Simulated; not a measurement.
# Trial inputs on Rb₃Mg

All trials start from this input:

```yaml
crystal:
  lattice:
    - [-3.227267, 3.227267, 6.187574]
    - [3.227267, -3.227267, 6.187574]
    - [3.227267, 3.227267, -6.187574]
  atoms:
    - { symbol: Rb, position: [0.5, 0.5, 0.0] }
    - { symbol: Rb, position: [0.75, 0.25, 0.5] }
    - { symbol: Rb, position: [0.25, 0.75, 0.5] }
    - { symbol: Mg, position: [0.0, 0.0, 0.0] }
basis:
  ecutwfc: 420
kpoints:
  mp_grid: { grid: [4, 4, 4] }
hamiltonian:
  xc: pbe
scf:
  occupations: { method: gaussian, width: 0.1 }
output:
  forces: true
  stress: true
  eigenvalues: true
```

Command:

```bash
dft run input.yaml --threads 1 --pin off --max-ram 1331MiB --backend cpu --events-out ev --progress --plain --runs-dir out
```

The run converges in 7 SCF iterations on 13 irreducible k-points: pressure 0.04 GPa, no gap.

Settings here are deliberately varied, not converged. Each trial's input is given as a difference from the reference's; energies are extrapolated to zero smearing where there is one, and pressure is positive in compression. Charged cells sit in a uniform background, and their pressures hang on that convention.

Trial 1:

```diff
 kpoints:
-  mp_grid: { grid: [4, 4, 4] }
+  mp_grid: { grid: [3, 1, 1] }
 hamiltonian:
-  xc: pbe
+  xc: pw92
+  dispersion: rvv10
 scf:
-  occupations: { method: gaussian, width: 0.1 }
+  occupations: { method: methfessel_paxton }
+  max_iter: 60
```

The program refuses the input:

```text
Error: inconsistent input (hamiltonian.dispersion, hamiltonian.xc): `dispersion: rvv10` has no canonical (b, C) pairing for the chosen semilocal exchange/correlation — only rPW86-x + PBE96-c (the original rVV10) and r²SCAN are tabulated
```

Next try, with these keys changed back:

```diff
 hamiltonian:
-  dispersion: rvv10
```

The run converges in 8 SCF iterations on 2 irreducible k-points: pressure -0.72 GPa, largest force 0.083 eV/Å, no gap. It warns that the mesh lowers the symmetry.

Trial 2:

```diff
 basis:
-  ecutwfc: 420
+  ecutwfc: "9 Ha"
 scf:
+  convergence: { dr2_threshold: "1e-7 eV" }
```

The run converges in 6 SCF iterations on 13 irreducible k-points: energy 72.3 meV per atom above the reference, pressure 0.04 GPa (unreliable at so low a cutoff), no gap. It warns that the cutoff lies under the recommended one, 420 eV for these potentials; that the SCF threshold is loose for the stress.

Trial 3 (atoms moved):

```diff
 crystal:
   atoms:
-    - { symbol: Rb, position: [0.5, 0.5, 0.0] }
-    - { symbol: Rb, position: [0.75, 0.25, 0.5] }
-    - { symbol: Rb, position: [0.25, 0.75, 0.5] }
-    - { symbol: Mg, position: [0.0, 0.0, 0.0] }
+    - { symbol: Rb, position: [0.4468107376, 0.4960796266, -0.0538309946] }
+    - { symbol: Rb, position: [0.7967822973, 0.3225393099, 0.5913222627] }
+    - { symbol: Rb, position: [0.2403769415, 0.7254060364, 0.456448404] }
+    - { symbol: Mg, position: [0.0087486972, 0.0077796023, 0.0388913806] }
+total_charge: -0.5
-basis:
-  ecutwfc: 420
+basis: {}
 kpoints:
-  mp_grid: { grid: [4, 4, 4] }
+  mp_grid: { kspacing: 1.3 }
 scf:
+  max_iter: 80
+  convergence: { dr2_threshold: "1e-7 eV" }
```

The run converges in 9 SCF iterations on 8 irreducible k-points: pressure -0.34 GPa (with the neutralising background of the charged cell), largest force 0.451 eV/Å, no gap. It warns that the SCF threshold is loose for the stress.

Trial 4:

```diff
 hamiltonian:
+  dispersion: none
 scf:
+  lower_state_search: "off"
```

The run converges in 7 SCF iterations on 13 irreducible k-points: pressure 0.04 GPa, no gap.

Trial 5:

```diff
 kpoints:
-  mp_grid: { grid: [4, 4, 4] }
+  mp_grid: { grid: [4, 4, 1] }
 hamiltonian:
+  hubbard:
+    sites: [{ species: Rb, l: p, u_eff: 3.0, u: 4.0 }]
+    projectors: atomic
 scf:
-  occupations: { method: gaussian, width: 0.1 }
+  occupations: { method: none }
+  max_iter: 86
```

The program refuses the input:

```text
Error: YAML parse error: error: line 21 column 26: unknown occupation method `none` (expected fermi_dirac | gaussian | methfessel_paxton | cold | fixed | tetrahedron | tetrahedron_uncorrected | explicit)
```

Next try, with these keys changed back:

```diff
 scf:
-  occupations: { method: none }
+  occupations: { method: gaussian, width: 0.1 }
```

The program refuses the input:

```text
Error: inconsistent input (hamiltonian.hubbard.sites[].u_eff, hamiltonian.hubbard.sites[].u, hamiltonian.hubbard.sites[].exx): hamiltonian.hubbard: set exactly one of `u_eff:` (Dudarev), `u:`/`j:` (Liechtenstein), or `exx:` (on-site exact exchange) on an entry
```

Next try, with these keys changed back:

```diff
 hamiltonian:
-  hubbard:
-    sites: [{ species: Rb, l: p, u_eff: 3.0, u: 4.0 }]
-    projectors: atomic
```

The run converges in 9 SCF iterations on 7 irreducible k-points: energy 83.7 meV per atom above the reference, pressure 0.01 GPa, largest force 0.033 eV/Å, no gap. It warns that the mesh lowers the symmetry.

Trial 6:

```diff
 kpoints:
-  mp_grid: { grid: [4, 4, 4] }
+  mp_grid: { grid: [1, 1, 1], shift: [0.5, 0.5, 0.5] }
 hamiltonian:
-  xc: pbe
+  xc: blyp
+  dispersion: none
```

The run converges in 9 SCF iterations on 1 irreducible k-point: pressure 0.27 GPa, no gap.